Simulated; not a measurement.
Cs2NbF6:
```yaml
crystal:
  lattice:
    - [6.36544, 0.00000, 0.00000]
    - [-3.18272, 5.51263, 0.00000]
    - [0.00000, 0.00000, 4.87887]
  atoms:
    - { symbol: Cs, position: [0.66667, 0.33333, 0.30023] }
    - { symbol: Cs, position: [0.33333, 0.66667, 0.69977] }
    - { symbol: Nb, position: [0.00000, 0.00000, 0.00000] }
    - { symbol: F, position: [0.84590, 0.15410, 0.79008] }
    - { symbol: F, position: [0.15410, 0.84590, 0.20992] }
    - { symbol: F, position: [0.84590, 0.69180, 0.79008] }
    - { symbol: F, position: [0.15410, 0.30820, 0.20992] }
    - { symbol: F, position: [0.30820, 0.15410, 0.79008] }
    - { symbol: F, position: [0.69180, 0.84590, 0.20992] }
```

Relaxed with PBEsol.

Task: Which orbitals make up the states near the band edges in PBEsol in a plane-wave PAW code?

Result: Top 1 eV of the valence band: Nb 4d 74 %, F 2p 20 %. Bottom 1 eV of the conduction band: Nb 4d 75 %, F 2p 20 %. Projections are on Löwdin-orthogonalised atomic valence shells; empty p or d shells of many metals are not among them.

Task: Tabulate the density of states.

Result: States/eV per cell of 9 atoms, in 0.25 eV bins, energy from the valence-band maximum.

```csv
E (eV),total,F 2p,Nb 4d,Cs 6s
-7.89,3.76,3.01,0.38,0.03
-7.64,8.51,6.62,0.90,0.04
-7.39,11.66,8.31,1.72,0.02
-7.14,6.86,5.18,0.88,0.00
-6.89,8.54,7.87,0.17,0.03
-6.64,16.21,15.05,0.06,0.04
-6.39,12.68,11.94,0.02,0.08
-6.14,21.09,20.07,0.02,0.13
-5.89,22.62,21.93,0.01,0.02
-5.64,16.22,15.97,0.01,0.00
-5.39,0.00,0.00,0.00,0.00
-5.14,0.00,0.00,0.00,0.00
-4.89,0.00,0.00,0.00,0.00
-4.64,0.00,0.00,0.00,0.00
-4.39,0.00,0.00,0.00,0.00
-4.14,0.00,0.00,0.00,0.00
-3.89,0.00,0.00,0.00,0.00
-3.64,0.00,0.00,0.00,0.00
-3.39,0.00,0.00,0.00,0.00
-3.14,0.00,0.00,0.00,0.00
-2.89,0.00,0.00,0.00,0.00
-2.64,0.00,0.00,0.00,0.00
-2.39,0.00,0.00,0.00,0.00
-2.14,0.00,0.00,0.00,0.00
-1.89,0.00,0.00,0.00,0.00
-1.64,0.00,0.00,0.00,0.00
-1.39,0.00,0.00,0.00,0.00
-1.14,0.00,0.00,0.00,0.00
-0.89,0.00,0.00,0.00,0.00
-0.64,0.00,0.00,0.00,0.00
-0.39,0.00,0.00,0.00,0.00
-0.14,3.88,0.76,2.88,0.03
0.11,7.81,1.61,5.82,0.06
0.36,0.40,0.08,0.30,0.00
0.61,7.92,1.53,6.00,0.07
0.86,0.00,0.00,0.00,0.00
1.11,0.25,0.04,0.19,0.01
1.36,3.75,0.57,2.98,0.03
1.61,0.00,0.00,0.00,0.00
1.86,0.00,0.00,0.00,0.00
2.11,0.03,0.00,0.00,0.02
2.36,0.21,0.00,0.01,0.13
2.61,0.38,0.01,0.01,0.24
2.86,0.68,0.03,0.06,0.37
3.11,2.68,0.20,0.84,0.73
3.36,5.87,0.51,2.22,0.93
3.61,7.28,0.64,2.45,0.84
3.86,6.92,0.48,1.55,0.76
4.11,6.85,0.38,0.90,1.27
4.36,6.89,0.31,0.67,1.06
4.61,8.09,0.25,0.44,0.95
4.86,8.76,0.44,0.75,0.59
```

Space group P-3m1. The first step of the workflow began from a Materials Project structure, measured or hypothetical; the Crystallography Open Database files this formula in space group No. 164, but the cells were not matched. Its standing as an ambient phase is unchecked. Symmetry was held in the PBEsol relaxation; whether a distortion lowers the energy is not shown. The run started spin-polarised. Spin order of the final state: ferromagnetic, chosen from 4 collinear starts compared on coarse meshes (ties went to the first, and starts can fall back to one state), not a proven ground state. No Hubbard U is applied. Scalar-relativistic: spin–orbit coupling is off unless named, which matters more the heavier the elements.

Potentials: the later of the program's two PAW sets.
